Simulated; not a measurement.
ZnS (wurtzite, space group No. 186) at seven volumes, DFT-HSE06 with PAW potentials, shape and atoms relaxed at each. One row is withheld.

```json
[
 {"V (Å³/atom)": "18.185", "P (GPa)": "8.61", "gap on the k-mesh (eV)": "3.80"},
 {"V (Å³/atom)": "18.785", "P (GPa)": "5.28", "gap on the k-mesh (eV)": "3.65"},
 {"V (Å³/atom)": "19.384", "P (GPa)": "2.43", "gap on the k-mesh (eV)": "3.50"},
 {"V (Å³/atom)": "19.984", "P (GPa)": "0.00", "gap on the k-mesh (eV)": "3.35"},
 {"V (Å³/atom)": "20.583", "P (GPa)": "?", "gap on the k-mesh (eV)": "?"},
 {"V (Å³/atom)": "21.183", "P (GPa)": "-3.85", "gap on the k-mesh (eV)": "3.07"},
 {"V (Å³/atom)": "21.783", "P (GPa)": "-5.36", "gap on the k-mesh (eV)": "2.94"}
]
```

Question: Fit the shown pressures and predict the withheld one.

Answer: P = (3/2)B₀(x^(7/2) − x^(5/2))[1 + (3/4)(B′ − 4)(x − 1)] with x = (V₀/V)^(2/3). Least squares on the six rows gives V₀ = 19.984 Å³/atom, B₀ = 74.7 GPa, B′ = 4.24. At V = 20.583, x = 0.9805 and P = -2.07 GPa. The run itself gave -2.08 GPa.

Question: Do the same for the gap.

Answer: A parabola in y = ln(V/V₀) gives E_g = 3.35 + (-4.8)y + (0)y² eV; at y = 0.0295 that is 3.21 eV. The run gave 3.21 eV.

Space group P6_3mc (wurtzite). Symmetry was held in the HSE06 relaxation.

Potentials: the later of the program's two PAW sets.
